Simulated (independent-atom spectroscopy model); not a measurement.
# Ion backscattering of K₂RbBiSe₃

Material: K₂RbBiSe₃, density 3.939 g/cm³ (from a DFT-relaxed cell). Calculated for a thin film: kinematic factor at the mean atomic weight, Rutherford cross section in the laboratory frame with L'Ecuyer screening, area = atoms × cross section. Energy loss, isotope splitting and nuclear resonances are left out, resolution is ideal, and atoms about as light as the ion give no peak.

Conditions: 1.5 MeV ⁴He ions, scattering angle 150°.

```
energy (keV)  assignment  relative intensity  kinematic factor  cross section (b/sr)
        1022           K                10.5            0.6815                 0.935
        1241          Se                51.0            0.8275                  3.02
        1259          Rb                20.1            0.8395                  3.58
        1397          Bi               100.0            0.9310                  17.8
```
